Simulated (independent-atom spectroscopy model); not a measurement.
**Dy₅SbAu₂: ion backscattering**

Material: Dy₅SbAu₂, density 10.523 g/cm³ (from a DFT-relaxed cell). Calculated for a thin film: kinematic factor at the mean atomic weight, Rutherford cross section in the laboratory frame with L'Ecuyer screening, area = atoms × cross section. Energy loss, isotope splitting and nuclear resonances are left out, resolution is ideal, and atoms about as light as the ion give no peak.

Conditions: 1 MeV ⁴He ions, scattering angle 165°.

```
energy (keV)  assignment  relative intensity  kinematic factor  cross section (b/sr)
         879          Sb                12.0            0.8787                  13.7
         908          Dy               100.0            0.9077                  22.7
         923          Au                56.9            0.9232                  32.3
```
